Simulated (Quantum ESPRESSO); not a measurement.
K3GaF6 (changed cell): field gradients at the nuclei

```yaml
crystal:
  lattice:
    - [0.00000, 4.30555, 4.43602]
    - [4.30555, 0.00000, 4.43602]
    - [4.30555, 4.30555, 0.00000]
  atoms:
    - { symbol: K, position: [0.25000, 0.25000, 0.25000] }
    - { symbol: K, position: [0.75000, 0.75000, 0.75000] }
    - { symbol: K, position: [0.50000, 0.50000, 0.50000] }
    - { symbol: Ga, position: [0.00000, 0.00000, 0.00000] }
    - { symbol: F, position: [0.77987, 0.22013, 0.22013] }
    - { symbol: F, position: [0.22013, 0.77987, 0.77987] }
    - { symbol: F, position: [0.22013, 0.77987, 0.22013] }
    - { symbol: F, position: [0.77987, 0.22013, 0.77987] }
    - { symbol: F, position: [0.21789, 0.21789, 0.78211] }
    - { symbol: F, position: [0.78211, 0.78211, 0.21789] }
```
The cell was made here from a computed Materials Project entry: strained by +2 % along the cube axis and by -1 % across it, atoms relaxed (PBE without dispersion, pw.x of a modified build of Quantum ESPRESSO, symmetry kept). The parent is K3GaF6 in Fm-3m; whether this form has been observed was not checked. Stability against distortions was not tested.

Convention: |Vzz| is the largest principal value, η_Q = (Vxx − Vyy)/Vzz, |C_Q| = |eQVzz/h|. Cores are frozen. Against all-electron runs on small test molecules, this scheme's |Vzz| missed by +10 % on K, −8 % on Ga, −6 to +4 % (−29 % in KF) on F. Static lattice: thermal averaging is not included.

Quadrupole moments taken as inputs (sizes, barn, from the tables of PySCF and pymatgen): ³⁹K 0.0585, ⁶⁹Ga 0.171.

Q: What do the calculations give at each independent site (field gradients by a PBE PAW density (pw.x of Quantum ESPRESSO, JTH datasets) with the all-electron reconstruction of Petrilli and co-workers, 22.5 Ha, k-mesh 5×5×5 through Γ)?

A: 
```csv
site,site symmetry,Vzz (a.u.),η_Q,∣C_Q∣ (MHz)
"K1 (atoms 1, 2)",-4m2,under 0.02,–,under 0.27 (³⁹K)
K2 (atom 3),4/mmm,0.135,0.00,1.85 (³⁹K)
Ga (atom 4),4/mmm,0.188,0.00,7.55 (⁶⁹Ga)
"F1 (atoms 5, 6, 7, 8)",m2m,0.791,0.04,–
"F2 (atoms 9, 10)",4mm,0.768,0.00,–
```
